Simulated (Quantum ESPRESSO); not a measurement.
Field gradients of NaBH₄ from the PAW reconstruction of the field gradient on a scalar-relativistic PBE ground state (a modified build of Quantum ESPRESSO, JTH datasets). The input of pw.x:

```
&CONTROL
  calculation = 'scf'
  prefix = 'x'
  pseudo_dir = './pseudo'
  outdir = './out'
  tprnfor = .true.
/
&SYSTEM
  ibrav = 0
  nat = 12
  ntyp = 3
  ecutwfc = 60
  ecutrho = 240
  occupations = 'fixed'
  nbnd = 20
/
&ELECTRONS
  conv_thr = 1e-11
/
ATOMIC_SPECIES
Na 22.990 Na.GGA_PBE-JTH.UPF
B 10.810 B.GGA_PBE-JTH.UPF
H 1.008 H.GGA_PBE-JTH.UPF
CELL_PARAMETERS angstrom
    4.319083200000     0.000000000000     0.000000000000
    0.000000000000     4.319083200000     0.000000000000
    0.000000000000     0.000000000000     5.682853400000
ATOMIC_POSITIONS crystal
Na     0.500000000000     0.500000000000     0.500000000000
Na     0.000000000000     0.000000000000     0.000000000000
B      0.500000000000     0.500000000000     0.000000000000
B      0.000000000000     0.000000000000     0.500000000000
H      0.991857884800     0.232656879400     0.377395343700
H      0.232656879400     0.008142115200     0.622604656300
H      0.008142115200     0.767343120600     0.377395343700
H      0.767343120600     0.991857884800     0.622604656300
H      0.491857884800     0.267343120600     0.122604656300
H      0.732656879400     0.491857884800     0.877395343700
H      0.508142115200     0.732656879400     0.122604656300
H      0.267343120600     0.508142115200     0.877395343700
K_POINTS automatic
5 5 4 0 0 0
```
The cell was made here from a computed Materials Project entry: strained by -2 % along the unique axis and by +1 % across it, atoms relaxed (PBE without dispersion, pw.x of Quantum ESPRESSO, symmetry kept). The parent is NaBH4 in P-42₁c; whether this form has been observed was not checked. Stability against distortions was not tested.

Vzz is the sum of three terms, each taken along its main axis: the smooth valence density, the ions (nucleus and frozen core) with the augmentation charges of all other spheres, and the all-electron minus smooth density in the atom's own sphere. The split hangs on the datasets.  Cores are frozen. Against all-electron runs on small test molecules, this scheme's |Vzz| missed by −3 to +1 % on H. Na had no test against all-electron runs.

| site | smooth valence density | ions and other spheres | own sphere | Vzz (a.u.) |
|---|---|---|---|---|
| Na (atoms 1, 2) | -0.033 | 0.029 | (withheld) | (withheld) |
| H (atoms 5, 6, 7, 8, 9, 10, …) | -0.259 | 0.437 | (withheld) | (withheld) |

Problem. Some entries are withheld; supply them.

Solution. 
- Na (atoms 1, 2), own sphere: -0.062
- Na (atoms 1, 2), Vzz (a.u.): -0.066
- H (atoms 5, 6, 7, 8, 9, 10, …), own sphere: -0.001
- H (atoms 5, 6, 7, 8, 9, 10, …), Vzz (a.u.): 0.178
